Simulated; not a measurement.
Input:

C:
```xyz
6
Lattice="1.2515 0.7226 6.2125 -1.2515 0.7226 6.2125 0.0000 -1.4452 6.2125" Properties=species:S:1:pos:R:3 pbc="T T T"
C      0.0000     0.0000    13.7110
C      0.0000     0.0000    15.2706
C      0.0000     0.0000     3.3669
C      0.0000     0.0000     4.9265
C      0.0000     0.0000    17.8694
C      0.0000     0.0000     0.7680
```

This is the PBEsol-relaxed structure. x, y and z are the axes in which the lattice vectors are written.

Q: All from plane-wave PAW PBEsol, unless another level is named. Estimate the bulk modulus (Birch–Murnaghan fit).

A: 450 GPa.

Q: What about the elastic constants (relaxed ions, GPa)?

A: C11 = 1200, C12 = 107, C13 = 34.3, C14 = 17.5, C33 = 1290, C44 = 474.

Space group R-3m. The start of the workflow was typed in or built on a structure type; the Crystallography Open Database files this formula in space group No. 166, but the cells were not matched. It is not the phase usual at ambient conditions (space group No. 194, 227). Symmetry was held in the PBEsol relaxation; of distortions, only those at the zone centre were tested.

Potentials: the earlier of the program's two PAW sets. The files were generated under PBE; for other functionals the program regenerates the frozen cores, and for LDA and PBEsol the local potential too.
